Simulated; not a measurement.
ZnSnO2, before and after

Recipe of this trial structure of ZnSnO2: random cell by space group and Wyckoff sites (R-3m, No. 166). Its size is a rough estimate.

start.cif

```cif
data_structure
_symmetry_space_group_name_H-M 'R-3m:H'
_symmetry_Int_Tables_number 166
_cell_length_a 4.4194
_cell_length_b 4.4194
_cell_length_c 11.1921
_cell_angle_alpha 90.000
_cell_angle_beta 90.000
_cell_angle_gamma 120.000
_cell_volume 189.30
loop_
_atom_site_label
_atom_site_type_symbol
_atom_site_symmetry_multiplicity
_atom_site_Wyckoff_symbol
_atom_site_fract_x
_atom_site_fract_y
_atom_site_fract_z
_atom_site_occupancy
Zn1 Zn 3 a 0.00000 0.00000 0.00000 1
Sn1 Sn 3 b 0.33333 0.66667 0.16667 1
O1 O 6 c 0.66667 0.33333 0.00206 1
```

All numbers below come from DFT PBE, scalar-relativistic, plane waves, PAW. Cutoff 420 eV, Gaussian smearing, Γ-centred meshes. Cell and atoms relax first on a coarse mesh and then on a finer one. In between, the cell is made exact in the group found at 0.06 Å. In metals the finer mesh still leaves noise of several meV/atom or more. The steps can't lower the symmetry of their start. No spin polarisation.

end.cif

```cif
data_structure
_symmetry_space_group_name_H-M 'R-3m:H'
_symmetry_Int_Tables_number 166
_cell_length_a 3.2889
_cell_length_b 3.2889
_cell_length_c 16.9384
_cell_angle_alpha 90.000
_cell_angle_beta 90.000
_cell_angle_gamma 120.000
_cell_volume 158.67
loop_
_atom_site_label
_atom_site_type_symbol
_atom_site_symmetry_multiplicity
_atom_site_Wyckoff_symbol
_atom_site_fract_x
_atom_site_fract_y
_atom_site_fract_z
_atom_site_occupancy
Zn1 Zn 3 a 0.00000 0.00000 0.00000 1
Sn1 Sn 3 b 0.66667 0.33333 0.83333 1
O1 O 6 c 0.00000 0.00000 0.73411 1
```

The symmetry stays R-3m (No. 166). The volume per atom shrinks by 16.2 %, from 15.8 to 13.2 Å³. The shortest distance goes from 1.89 Å (Sn–O) to 2.22 Å (Zn–O). The ratio c/a of the conventional cell changes by a factor of 2.03. The energy falls by about 1.00 eV/atom (the start's value is from the coarse mesh).

```yaml
Volume_per_atom: 13.22 Å³
Density: 6.78 g/cm³
Energy_over_the_elements: −0.93 eV/atom
Gap_on_the_18×18×18_mesh_of_the_4-atom_cell: 0.05 eV by band count, less than the smearing, so the run treats it as a metal
```

The zero of energy is the elements' standard structures at the same level (O₂ as a molecule); no fitted shifts are applied. The references include grey tin.

The last run used Gaussian smearing of 0.10 eV. A structure relaxed within its symmetry needn't be a true minimum. In all, the 4 runs took 3.2 min on 1 thread of Intel(R) Xeon(R) Processor @ 2.70GHz, on a shared host. Another cell of ZnSnO2 relaxed alike, in P-4m2, lies 128 meV/atom lower, so this cell isn't the stable form at this level.
